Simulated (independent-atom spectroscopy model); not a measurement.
## X-ray reflectivity of WSe₂ / GaAs

Calculated: specular X-ray reflectivity by Parratt recursion with Névot-Croce roughness and Henke factors; no beam divergence or background; θ is the grazing angle of incidence, not 2θ. Photon energy 8047.8 eV; layers from the top.

```
layer  density (g/cm³)  thickness (nm)  roughness of its top (nm)
 WSe₂             7.93             2.4                        0.5
 GaAs             5.32       substrate                        0.8
```

```
θ (°)  log₁₀ R
  0.1    -0.01
 0.15    -0.02
  0.2    -0.03
 0.25    -0.05
  0.3    -0.12
 0.35    -0.80
  0.4    -1.15
 0.45    -1.39
  0.5    -1.59
 0.55    -1.76
  0.6    -1.92
 0.65    -2.06
  0.7    -2.20
 0.75    -2.33
  0.8    -2.45
 0.85    -2.58
  0.9    -2.70
 0.95    -2.82
    1    -2.94
 1.05    -3.06
  1.1    -3.18
 1.15    -3.30
  1.2    -3.43
 1.25    -3.55
  1.3    -3.67
 1.35    -3.79
  1.4    -3.90
 1.45    -4.02
  1.5    -4.13
 1.55    -4.24
  1.6    -4.35
 1.65    -4.45
  1.7    -4.55
 1.75    -4.64
  1.8    -4.73
 1.85    -4.82
  1.9    -4.90
 1.95    -4.98
    2    -5.07
 2.05    -5.15
```

The reflectivity stays below one half from 0.35° on. Away from its ends the grid shows no minima deeper than 0.02 in log₁₀ R, and log₁₀ R is -5.1 at 2.05°.
